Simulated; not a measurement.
MnP$_{4}$Si$_{2}$:
```yaml
crystal:
  lattice:
    - [3.51755, 0.00000, 0.00000]
    - [-1.75877, 3.04628, 0.00000]
    - [0.00000, 0.00000, 44.00000]
  atoms:
    - { symbol: P, position: [0.33333, 0.66667, 0.39877] }
    - { symbol: Si, position: [0.66667, 0.33333, 0.42167] }
    - { symbol: P, position: [0.66667, 0.33333, 0.47271] }
    - { symbol: Mn, position: [0.00000, 0.00000, 0.50000] }
    - { symbol: P, position: [0.33333, 0.66667, 0.52729] }
    - { symbol: Si, position: [0.33333, 0.66667, 0.57833] }
    - { symbol: P, position: [0.66667, 0.33333, 0.60123] }
```
The run is spin-polarised; directions of the spins, atom by atom: 0 0 0 ↑ 0 0 0.
The layer is periodic in x and y and isolated along z.

Relaxed with PBE.

Q: All from PBE (plane waves, PAW), unless another level is named. Give the electronic character.

A: metallic.

Q: Give the work function.

A: 5.07 eV.

Space group P-3m1 (MA2Z4 (octahedral core, outer Z over the far inner Z)-type). The layer was typed in or built on a layer type; whether it exists free-standing was not checked. The PBE relaxation kept the symmetry of its start; whether a distortion lowers the energy is not shown. Magnetic state: ferromagnetic, chosen from 3 collinear starts compared on coarse meshes (ties went to the first, and starts can fall back to one state), not a proven ground state.

Potentials: the later of the program's two PAW sets.
